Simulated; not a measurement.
## CaBr: what changed settings do

The reference input for the program (plane-wave DFT with PAW):

```yaml
crystal:
  lattice:
    - [3.9170223818, 0.0, 0.0]
    - [-1.9585111909, 3.3922408898, 0.0]
    - [0.0, 0.0, 4.341034]
  atoms:
    - { symbol: Ca, position: [0.0, 0.0, 0.0] }
    - { symbol: Br, position: [0.33333333, 0.66666667, 0.5] }
basis:
  ecutwfc: 420
kpoints:
  mp_grid: { grid: [6, 6, 4] }
hamiltonian:
  xc: pbe
scf:
  occupations: { method: gaussian, width: 0.1 }
output:
  forces: true
  stress: true
  eigenvalues: true
```

Command:

```bash
dft run input.yaml --threads 1 --pin off --max-ram 1331MiB --backend cpu --events-out ev --progress --plain --runs-dir out
```

The run converges in 7 SCF iterations on 21 irreducible k-points: pressure 0.44 GPa, no gap.

The inputs are trials, many of them unsound on purpose. Their numbers show the effect of the settings and aren't properties of the material. Each trial's input is given as a difference from the reference's; energies are extrapolated to zero smearing where there is one, and pressure is positive in compression.

Trial 1:

```diff
 crystal:
   atoms:
-    - { symbol: Br, position: [0.33333333, 0.66666667, 0.5] }
+    - { symbol: Br, position: [0.3333333333, 0.6666666667, 0.5], spin: 5.0 }
 basis:
-  ecutwfc: 420
+  ecutwfc: "13 Ha"
 scf:
-  occupations: { method: gaussian, width: 0.1 }
+  occupations: { method: tetrahedron }
+  lower_state_search: "off"
 output:
+  populations: true
+magnetization:
+  spin_polarized: true
+  magnetic_field: 100
```

How does this run end?

The run converges in 15 SCF iterations on 21 irreducible k-points: pressure 0.05 GPa, no gap, cell moment 0.91 μB (in the typed magnetic field). It warns that the printed bands weren't solved further after the SCF; that the cutoff lies under the recommended one, 420 eV for these potentials; that the state wasn't tested for a lower one; that forces and stress under tetrahedra may miss the energy's slope.

Trial 2:

```diff
 crystal:
   lattice:
-    - [3.9170223818, 0.0, 0.0]
-    - [-1.9585111909, 3.3922408898, 0.0]
-    - [0.0, 0.0, 4.341034]
+    - [3.7220752495, 0.0, 0.0]
+    - [-1.8610376248, 3.2234117209, 0.0]
+    - [0.0, 0.0, 4.124984142]
 scf:
+  mixing: { beta: 2 }
+  initial_density: { chi_scale: 0, normalization: atom }
+  convergence: { dr2_threshold: tight }
+  max_iter: 98
```

What does the program give?

The program refuses the input:

```text
Error: YAML parse error: error: line 19 column 33: expected `<number> [<unit>]`, got `tight`
```

Next try, with these keys changed back:

```diff
 scf:
-  convergence: { dr2_threshold: tight }
```

The program refuses the input:

```text
Error: invalid value for `scf.mixing.beta`: must be finite and in (0, 1]; got 2
```

Next try, with these keys changed back:

```diff
 scf:
-  mixing: { beta: 2 }
-  initial_density: { chi_scale: 0, normalization: atom }
```

The run converges in 6 SCF iterations on 21 irreducible k-points: energy 66.1 meV per atom above the reference, pressure 5.41 GPa, no gap.

Trial 3:

```diff
 basis:
-  ecutwfc: 420
+  ecutwfc: 340
+  ecutrho_ratio: 2
 hamiltonian:
-  xc: pbe
+  xc: pbesol
 scf:
+  convergence: { dr2_threshold: "1e-9 eV" }
+  max_iter: 97
 output:
+  dos: {}
```

What does the program give?

The run converges in 8 SCF iterations on 21 irreducible k-points: pressure -1.40 GPa, no gap. It warns that the cutoff lies under the recommended one, 420 eV for these potentials; that the SCF threshold is loose for the stress.

Trial 4:

```diff
 basis:
-  ecutwfc: 420
+  ecutwfc: "17 Ha"
```

How does this run end?

The run converges in 7 SCF iterations on 21 irreducible k-points: energy 0.28 meV per atom below the reference, pressure 0.44 GPa, no gap.

Trial 5 (atoms moved):

```diff
 crystal:
   atoms:
-    - { symbol: Ca, position: [0.0, 0.0, 0.0] }
-    - { symbol: Br, position: [0.33333333, 0.66666667, 0.5] }
+    - { symbol: Ca, position: [-0.0109502039, 0.1294159177, -0.0225469646] }
+    - { symbol: Br, position: [0.3554755178, 0.7231197131, 0.4848286561] }
 kpoints:
-  mp_grid: { grid: [6, 6, 4] }
+  mp_grid: { kspacing: 1.4 }
```

What does the program give?

The run converges in 6 SCF iterations on 8 irreducible k-points: energy 2.12 meV per atom above the reference, pressure 1.82 GPa, largest force 0.248 eV/Å, no gap.

Trial 6 (strained):

```diff
 crystal:
   lattice:
-    - [3.9170223818, 0.0, 0.0]
-    - [-1.9585111909, 3.3922408898, 0.0]
-    - [0.0, 0.0, 4.341034]
+    - [3.8152108692, -0.0727259365, -0.1418851747]
+    - [-1.9705879431, 3.3987659117, 0.1186831202]
+    - [-0.1572440255, 0.0610933253, 4.1860066079]
 kpoints:
-  mp_grid: { grid: [6, 6, 4] }
+  mp_grid: { kspacing: 1.3 }
 scf:
-  occupations: { method: gaussian, width: 0.1 }
+  occupations: { method: fermi_dirac, width: 0.69 }
 output:
-  forces: true
-  stress: true
+  forces: false
+  stress: false
+  dos: { projected: true }
+magnetization:
+  spin_polarized: true
```

How does this run end?

The run converges in 11 SCF iterations on 8 irreducible k-points: energy 71.5 meV per atom below the reference (the smearing is far too wide for the extrapolation to zero width), no gap, cell moment 0.00 μB. It warns that no starting moments were given; that the state wasn't tested for a lower one.

Trial 7:

```diff
 kpoints:
-  mp_grid: { grid: [6, 6, 4] }
+  mp_grid: { kspacing: 0.75 }
 hamiltonian:
-  xc: pbe
+  xc: pw92
 scf:
-  occupations: { method: gaussian, width: 0.1 }
+  occupations: { method: tetrahedron_uncorrected }
```

What does the program give?

The run converges in 7 SCF iterations on 6 irreducible k-points: pressure -3.20 GPa, no gap. It warns that the printed bands weren't solved further after the SCF.

Trial 8:

```diff
 basis:
-  ecutwfc: 420
+  ecutwfc: "24 Ha"
 kpoints:
-  mp_grid: { grid: [6, 6, 4] }
+  mp_grid: { grid: [6, 6, 3] }
 scf:
+  max_iter: 30
+  convergence: { dr2_threshold: "1e-4 eV" }
```

What does the program give?

The run converges in 6 SCF iterations on 14 irreducible k-points: energy 5.51 meV per atom above the reference, pressure -0.23 GPa, no gap. It warns that the SCF threshold is loose for the forces; that the SCF threshold is loose for the stress.

Trial 9 (atoms moved):

```diff
 crystal:
   atoms:
-    - { symbol: Ca, position: [0.0, 0.0, 0.0] }
-    - { symbol: Br, position: [0.33333333, 0.66666667, 0.5] }
+    - { symbol: Ca, position: [0.0070613139, -0.0021146018, -0.0019244841] }
+    - { symbol: Br, position: [0.3277372221, 0.6675337828, 0.5073396146] }
 basis:
+  xc_grid: 3
 kpoints:
-  mp_grid: { grid: [6, 6, 4] }
+  mp_grid: { grid: [3, 3, 1] }
 scf:
+  convergence: { dr2_threshold: "1e-2 eV" }
```

How does this run end?

The run converges in 6 SCF iterations on 5 irreducible k-points: energy 200 meV per atom above the reference, pressure 2.77 GPa, largest force 0.086 eV/Å, no gap. It warns that the SCF threshold is loose for the forces; that the SCF threshold is loose for the stress.

Trial 10:

```diff
 crystal:
   atoms:
-    - { symbol: Br, position: [0.33333333, 0.66666667, 0.5] }
+    - { symbol: Br, position: [0.3333333333, 0.6666666667, 0.5], spin: 1.0 }
 scf:
+  lower_state_search: "off"
 output:
+  populations: true
+magnetization:
+  spin_polarized: true
```

What does the program give?

The run converges in 20 SCF iterations on 21 irreducible k-points: energy 55.4 meV per atom below the reference, pressure 0.04 GPa, no gap, cell moment 0.90 μB.

Cost: 11 of the runs behind this (inputs of 2 atoms) took 1.4 to 14 s of wall time each (median 3.1 s), on one thread (processor not recorded). Of these: PBEsol single point, 3.1 s; PBE single point (9 runs), 1.4 to 14 s each. Each time covers all that its run computed. The program was a development build.
